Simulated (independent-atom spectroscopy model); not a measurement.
Ion backscattering of Ba₇Al₁₃

Material: Ba₇Al₁₃, density 3.957 g/cm³ (from a DFT-relaxed cell). Simulated ion backscattering from a thin film (Rutherford cross sections with L'Ecuyer screening, mean atomic weights, no energy loss or resonances); ideal resolution, and atoms about as light as the ion give no peak.

Conditions: 2 MeV ⁴He ions, scattering angle 170°.

```
energy (keV)  assignment  relative intensity  kinematic factor  cross section (b/sr)
        1105          Al                 9.7            0.5525                 0.212
        1781          Ba               100.0            0.8907                  4.08
```

Q: How do the shares of the listed intensity compare with the atomic fractions?

A: Ba: 91.2 % of the intensity, 35.0 % of the atoms; Al: 8.8 % of the intensity, 65.0 % of the atoms. The Rutherford cross section grows roughly as Z².
